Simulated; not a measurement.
Au2S:
```xyz
6
Lattice="5.3280 0.0000 0.0000 0.0000 5.3280 0.0000 0.0000 0.0000 5.3280" Properties=species:S:1:pos:R:3 pbc="T T T"
S      0.0000     0.0000     0.0000
S      2.6640     2.6640     2.6640
Au     1.3320     1.3320     3.9960
Au     1.3320     3.9960     1.3320
Au     3.9960     3.9960     3.9960
Au     3.9960     1.3320     1.3320
```

Relaxed with PBE. Special points in fractions of this cell's reciprocal vectors: Γ (0.000, 0.000, 0.000); X (0.000, 0.500, 0.000); M (0.500, 0.500, 0.000); R (0.500, 0.500, 0.500).

Task: List the band energies nearest the valence-band maximum at these points for DFT-PBE with PAW potentials.

Result: In eV from the valence-band maximum; about four levels below and three above (degenerate sets whole), none deeper than 8.9 eV; points with the same levels are listed once.

```
k                             below                above
-  --------------------------------  -------------------
Γ  -1.57 -1.57 -1.57 0.00 0.00 0.00       1.97 2.24 2.24
X           -0.66 -0.66 -0.37 -0.37  4.04 4.04 4.45 4.45
M           -0.67 -0.67 -0.54 -0.54  2.53 2.53 4.07 4.07
R           -0.94 -0.65 -0.65 -0.65       3.66 3.66 3.66
```

Space group Pn-3m. The workflow started from a Materials Project entry (that database holds measured and hypothetical structures alike); the Crystallography Open Database files this formula in space group No. 224, but the cells were not matched. Its standing as an ambient phase is unchecked. The cell was relaxed with PBE under the symmetry of its start; whether a distortion lowers the energy is not shown. Scalar-relativistic: spin–orbit coupling is off unless named, which matters more the heavier the elements.

Potentials: the later of the program's two PAW sets.
